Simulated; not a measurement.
According to DFT-PBEsol with PAW potentials, Be12Mo in the tetragonal phase (I4/mmm; Mo on 2a, Be on 8f, Be on 8i, Be on 8j) relaxes to a = 7.182 Å, c = 4.181 Å. Its formation energy from the elements is -0.12 eV/atom, with no fitted shifts.

Electronic character: metallic (no gap). Gap from PBEsol with spin–orbit coupling: none (metallic).

The bulk modulus is 144 GPa. The relaxed-ion elastic constants in GPa are C11 = 395, C12 = -1.4, C13 = 41.8, C33 = 337, C44 = 156, C66 = 132. The elastic constants imply a Debye temperature near 1140 K. The highest mode at Γ lies at 848 cm⁻¹.

The start of the workflow was typed in or built on a structure type; neither database checked (COD, Materials Project) lists it. Whether it is the stable phase at ambient conditions was not checked. The PBEsol relaxation kept the symmetry of its start; its stability against distortions is not shown here. No spin polarisation was allowed. As this level gives no gap, shear constants depend on the k-mesh and smearing (Fermi–Dirac, 0.1 eV here). As this level gives no gap, phonon frequencies hold no LO–TO term and depend on the k-mesh and smearing (Fermi–Dirac, 0.1 eV here). Axis ratios of metals converge slowly with the k-mesh, so a and c are less sure than the volume. The references are the lowest solids computed at this level, not always the standard phases. Scalar-relativistic: spin–orbit coupling is off unless named, which matters more the heavier the elements.

Potentials: the earlier of the program's two PAW sets. The files were generated under PBE; for other functionals the program regenerates the frozen cores, and for LDA and PBEsol the local potential too.
